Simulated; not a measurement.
The end point of a relaxation of Si2Mo. Method: PBE (plane waves to 420 eV, PAW, scalar-relativistic).

```
CELL_PARAMETERS angstrom
     -1.60851     1.60851     3.93659
      1.60851    -1.60851     3.93659
      1.60851     1.60851    -3.93659
ATOMIC_POSITIONS crystal
  Mo 0.00000 0.00000 0.00000
  Si 0.33511 0.33511 0.00000
  Si 0.66489 0.66489 0.00000
```

Problem. Determine the symmetry and give the standard cell with its independent sites.

Solution. Space group I4/mmm (No. 139); a = 3.217 Å, b = 3.217 Å, c = 7.873 Å, α = 90.00°, β = 90.00°, γ = 90.00°

```csv
atom,site,symmetry,x,y,z
Mo,2a,4/mmm,0.0000,0.0000,0.0000
Si,4e,4mm,0.0000,0.0000,0.3351
```

This is the AFLOW prototype AB2_tI6_139_a_e (C11_b, as in Si2Mo).

Problem. Give the shortest distances between elements (the closest pairs, up to four, under 3.6 Å).

Solution. Si–Si 2.60 Å; Mo–Si 2.62 Å; Mo–Mo 3.22 Å.

| Quantity | Value |
|---|---|
| Volume per atom | 13.58 Å³ |
| Band gap | no gap (metallic) |
| Density of states at the Fermi level | about 0.074 states/eV/atom (0.05 eV Fermi–Dirac broadening, 20×20×20 k-mesh) |

No spin polarisation in the result.

It was reached from a disturbed copy of a P6/mmm (No. 191) cell, against which it lies -0.65 eV/atom.
